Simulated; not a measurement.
AlCr$_{2}$C in space group P6_3/mmc (No. 194; Al on 2d, Cr on 4f, C on 2a) at seven volumes, PBEsol (plane waves, PAW), shape and atoms relaxed at each. One row is withheld.

```json
[
 {"V (Å³/atom)": "9.814", "P (GPa)": "23.32"},
 {"V (Å³/atom)": "10.138", "P (GPa)": "14.29"},
 {"V (Å³/atom)": "10.461", "P (GPa)": "6.60"},
 {"V (Å³/atom)": "10.785", "P (GPa)": "0.01"},
 {"V (Å³/atom)": "11.109", "P (GPa)": "-5.58"},
 {"V (Å³/atom)": "11.432", "P (GPa)": "-10.35"},
 {"V (Å³/atom)": "11.756", "P (GPa)": "?"}
]
```

Q: Fit the shown pressures and predict the withheld one.

A: P = (3/2)B₀(x^(7/2) − x^(5/2))[1 + (3/4)(B′ − 4)(x − 1)] with x = (V₀/V)^(2/3). Least squares on the six rows gives V₀ = 10.786 Å³/atom, B₀ = 202 GPa, B′ = 4.27. At V = 11.756, x = 0.9442 and P = -14.48 GPa. The run itself gave -14.36 GPa.

Symmetry was held in the PBEsol relaxation; of distortions, only those at the zone centre were tested. No spin polarisation was allowed.

Potentials: the earlier of the program's two PAW sets. The files were generated under PBE; for other functionals the program regenerates the frozen cores, and for LDA and PBEsol the local potential too.
